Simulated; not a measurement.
# Compressing NbAu$_{2}$: a fit and a missing row

NbAu$_{2}$, P6/mmm, a = 4.661 Å, c = 2.744 Å. The structure is a COD entry; whether it is the stable form wasn't checked. The program: r2SCAN, PAW, 500 eV, Γ-centred 12×12×16 mesh on 3 atoms, Gaussian smearing 0.10 eV; no spin polarisation. Shape and atoms are relaxed at each volume; pressure is positive in compression.

| V (Å³/atom) | P (GPa) |
| --- | --- |
| 15.144 | ? |
| 15.660 | 23.38 |
| 16.176 | 14.12 |
| 16.693 | 6.42 |
| 17.209 | -0.01 |
| 17.725 | -5.35 |
| 18.241 | -9.78 |
| 18.930 | -14.51 |

Take V0 = 17.209 Å³/atom, count pressures from its P0 = -0.01 GPa, fit the third-order Birch–Murnaghan form to the other rows, and predict the missing pressure.

With the Eulerian strain f = ½[(V0/V)^(2/3) − 1] and y = (P − P0)/[3f(1 + 2f)^(5/2)], the form is the line y = B0 + 1.5 B0 (B0′ − 4) f. Rows (f, y): 0.03245, 205.3; 0.02107, 201.6; 0.01025, 198.8; -0.00975, 191.8; -0.01904, 188.5; -0.03078, 184.1. Means f = 0.0007000, y = 195.02; Σ(Δf)² = 0.003004, ΣΔfΔy = 1.003; the slope is their ratio. y = 194.8 + 333.8 f GPa, so B0 = 194.8 GPa and B0′ = 4 + 2 × (333.8)/(3 × 194.8) = 5.14. At V = 15.144, f = 0.04448, y = 209.65 and P = 34.61 GPa. The run gave 34.51 GPa, so the fit is 0.10 GPa too high, a small miss on the scale of the series.

Spin–orbit coupling is left out, which can shift energies with elements as heavy as these.

Wall-clock times with 3 atoms in the input, where recorded: r2SCAN fixed-volume relaxation (7 runs), 51 s to 3.3 min each; r2SCAN cell relaxation, 5.4 min. They ran on one thread of Arm Neoverse V2 or Intel Xeon at 2.5 GHz (Skylake/Cascade Lake). The times give a sense of scale, and aren't a controlled comparison. The hosts were shared, so the times are rough. The program was a development build.
